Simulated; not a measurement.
Consider the following.

K3NaS2O8:
```
CELL_PARAMETERS angstrom
      5.66168     0.00000     0.00000
     -2.83084     4.90316     0.00000
      0.00000     0.00000     7.28929
ATOMIC_POSITIONS crystal
  K  0.33333 0.66667 0.17450
  K  0.66667 0.33333 0.82550
  K  0.00000 0.00000 0.50000
  Na 0.00000 0.00000 0.00000
  S  0.66667 0.33333 0.26811
  S  0.33333 0.66667 0.73189
  O  0.19102 0.80898 0.80391
  O  0.80898 0.19102 0.19609
  O  0.19102 0.38204 0.80391
  O  0.80898 0.61796 0.19609
  O  0.61796 0.80898 0.80391
  O  0.38204 0.19102 0.19609
  O  0.66667 0.33333 0.46875
  O  0.33333 0.66667 0.53125
```

This is the r²SCAN-relaxed structure.

Problem. All from DFT-r²SCAN with PAW potentials, unless another level is named. Estimate the Bader charges.

Solution. K +0.87 to +0.90, Na +0.91, S +4.06, O -1.46 to -1.45 e.

Space group P-3m1. The workflow started from a Materials Project entry (that database holds measured and hypothetical structures alike); the Crystallography Open Database files this formula in space group No. 164, but the cells were not matched. Its standing as an ambient phase is unchecked. The r²SCAN relaxation kept the symmetry of its start; whether a distortion lowers the energy is not shown.

Potentials: the later of the program's two PAW sets.
